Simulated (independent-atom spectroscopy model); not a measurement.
**X-ray reflectivity of Co / MoSe₂ / B₄C / V / InP**

Calculated: specular X-ray reflectivity by Parratt recursion with Névot-Croce roughness and Henke factors; no beam divergence or background; θ is the grazing angle of incidence, not 2θ. Photon energy 8047.8 eV; layers from the top.

```
layer  density (g/cm³)  thickness (nm)  roughness of its top (nm)
   Co             8.18            1.89                       0.45
MoSe₂             6.78            11.8                       0.22
  B₄C             2.33            16.7                       0.13
    V             5.48            11.5                       0.67
  InP             4.81       substrate                       0.49
```

(θ (°), log₁₀ R): (0.070, -0.02), (0.090, -0.03), (0.110, -0.03), (0.130, -0.04), (0.150, -0.04), (0.170, -0.05), (0.190, -0.06), (0.210, -0.07), (0.230, -0.08), (0.250, -0.10), (0.270, -0.13), (0.290, -0.11), (0.310, -0.14), (0.330, -0.21), (0.350, -0.39), (0.370, -0.56), (0.390, -0.53), (0.410, -0.66), (0.430, -1.00), (0.450, -1.84), (0.470, -2.65), (0.490, -1.70), (0.510, -1.45), (0.530, -1.41), (0.550, -1.49), (0.570, -1.67), (0.590, -1.80), (0.610, -1.74), (0.630, -1.66), (0.650, -1.71), (0.670, -1.94), (0.690, -2.49), (0.710, -4.33), (0.730, -2.83), (0.750, -2.41), (0.770, -2.30), (0.790, -2.32), (0.810, -2.36), (0.830, -2.38), (0.850, -2.37), (0.870, -2.35), (0.890, -2.31), (0.910, -2.31), (0.930, -2.38), (0.950, -2.59), (0.970, -3.02), (0.990, -3.90), (1.010, -3.62), (1.030, -3.13), (1.050, -3.01)

The reflectivity stays below one half from 0.35° on. Away from its ends the grid shows 6 minima deeper than 0.02 in log₁₀ R, and log₁₀ R is -3.0 at 1.05°.
